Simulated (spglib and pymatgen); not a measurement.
# O2 in C2/m

```cif
data_O4
_chemical_formula_sum 'O4'
_space_group_name_H-M_alt 'C2/m'
_space_group_IT_number 12
_space_group_name_Hall '-C 2y'
_cell_length_a 5.70281
_cell_length_b 3.32483
_cell_length_c 4.36286
_cell_angle_alpha 90.000
_cell_angle_beta 123.287
_cell_angle_gamma 90.000
loop_
_atom_site_label
_atom_site_type_symbol
_atom_site_symmetry_multiplicity
_atom_site_Wyckoff_symbol
_atom_site_fract_x
_atom_site_fract_y
_atom_site_fract_z
_atom_site_occupancy
O1 O 4 i 0.02545 0.00000 0.15557 1
```

**Question.** Decompose the zone-centre vibrations into irreducible representations and say which are IR or Raman active.

**Answer.** Point group 2/m, 2 atoms in the primitive cell, 6 modes. Γ = 2Ag + Bg + Au + 2Bu. Acoustic: Au + 2Bu. IR active: none. Raman active: 2Ag + Bg. Silent: none. (Labels as in phonopy's character tables, standard setting.)

**Question.** State what symmetry allows for the dielectric, piezoelectric and elastic tensors.

**Answer.** 
| Property | Result |
|---|---|
| Point group | 2/m |
| Centre of inversion | yes |
| Chiral (Sohncke) group | no |
| Spontaneous polarisation | forbidden |
| Dielectric tensor | 4 independent; non-zero ε11, ε22, ε33, ε13 |
| Piezoelectric tensor | all zero |
| Elastic tensor | 13 independent; non-zero C11, C12, C13, C15, C22, C23, C25, C33, C35, C44, C46, C55, C66 |

(Cartesian frame: b along y, a along x; Voigt indices.)

The structure is the DFT-relaxed one (GGA, GGA+U or r2SCAN) of Materials Project entry mp-611836. (spglib and pymatgen; tolerance 0.01 Å.)
